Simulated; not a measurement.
AlP:
```
AlP
1.0
    3.83470     0.00000     0.00000
   -1.91735     3.32095     0.00000
    0.00000     0.00000     6.29920
Al P
2 2
Direct
  0.33333   0.66667   0.00015
  0.66667   0.33333   0.50015
  0.33333   0.66667   0.37485
  0.66667   0.33333   0.87485
```

Tensor components refer to the Cartesian frame of this cell.

Problem. Give the high-frequency dielectric tensor and the Born effective charge tensors of the independent atoms from DFPT, LDA in a plane-wave PAW code.

Solution. 
ε∞:
```
8.31  0.00  0.00
0.00  8.31  0.00
0.00  0.00  8.68
```
Z* of atom 1 (Al), rows: field, columns: displacement, in e:
```
2.16  0.00  0.00
0.00  2.16  0.00
0.00  0.00  2.33
```
Z* of atom 3 (P), rows: field, columns: displacement, in e:
```
-2.16   0.00   0.00
 0.00  -2.16   0.00
 0.00   0.00  -2.33
```

Space group P6_3mc (wurtzite). The workflow started from a Materials Project entry (that database holds measured and hypothetical structures alike); the Crystallography Open Database copy checked does not list it. It is not the phase usual at ambient conditions (space group No. 216). The cell was relaxed with LDA under the symmetry of its start; phonons on a q-mesh show no instability.

Potentials: the later of the program's two PAW sets.
